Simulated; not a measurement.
Pt₃Pb: enthalpy under pressure, worked through

All numbers below come from DFT PBEsol, scalar-relativistic, plane waves, PAW. (420 eV cutoff, 10×10×10 k-mesh, Gaussian smearing of 0.10 eV, no spin polarisation)

The relaxed crystal:

```xyz
4
Lattice="4.0679 0.0000 0.0000 0.0000 4.0679 0.0000 0.0000 0.0000 4.0679" Properties=species:S:1:pos:R:3 pbc="T T T"
Pt    0.0000    2.0340    2.0340
Pt    2.0340    0.0000    2.0340
Pt    2.0340    2.0340    0.0000
Pb    0.0000    0.0000    0.0000
```

Cell and atoms were relaxed at each target pressure within the start's symmetry (Pm-3m), at zero temperature; other phases can be more stable under pressure. H = E + PV with P the target; E is the free energy at the smearing used, whose derivative the pressure is, per atom and counted from zero pressure. The mesh named is that at zero pressure; some other pressures ran on another.

Spin–orbit coupling is left out, which can shift energies with elements as heavy as these.

```tsv
P (GPa)	V (Å³/atom)	E − E0 (meV)	H − H0 (meV)
0	16.829	0.0	0.0
1	16.750	0.2	104.8
4	16.513	3.9	416.2
12	15.991	29.7	1227.3
25	15.313	106.7	2496.1
50	14.359	326.0	4807.2
90	13.320	771.2	8253.6
```

Thermodynamics gives dH/dP = V along a relaxed path. Integrate V over P by the trapezoid rule and compare with the computed enthalpies.

With 1 eV/Å³ = 160.22 GPa, each step adds the mean volume times ΔP / 160.22:
```csv
P (GPa),∫V dP (meV),H − H0 (meV),difference (meV)
1,104.8,104.8,0.0
4,416.2,416.2,0.0
12,1227.7,1227.3,0.3
25,2497.7,2496.1,1.6
50,4812.7,4807.2,5.4
90,8267.9,8253.6,14.3
```

V(P) curves upward, so the trapezoid rule runs high; integrating a smooth curve through the same points (P as a polynomial of degree 4 in ln V) puts that excess at about 15.0 meV at 90 GPa, against the 14.3 meV found.

At 90 GPa, how much of the enthalpy change is stored energy and how much is the PV term?

E rises by 771 meV/atom and PV is 90 × 13.320 / 160.22 = 7482 meV/atom, so PV makes 91 % of ΔH. So between rival structures at high pressure a small difference in volume can outweigh the difference in energy: 1 % of this volume is worth 74.8 meV/atom at this pressure.

What bulk modulus do the lowest pressures give?

From the pressures that the runs reached, -1.03 GPa (16.915 Å³) and 0.97 GPa (16.750 Å³), B = −ΔP/Δln V = 2.00 / 0.0098 = 204 GPa, a mean over that range.

Run times: 8 of the runs behind this (inputs of 4 atoms) took 11 to 37 s of wall time each (median 24 s), on one thread of Arm Neoverse V2 or Intel Xeon Platinum 8488C (Sapphire Rapids). Of these: PBEsol cell relaxation, 37 s. Launch command of the longest: `dft run input.yaml --threads 1 --pin off --max-ram 3072MiB --backend cpu --events-out ev --progress --plain --runs-dir out`. The hosts were shared, and the program was a development build.
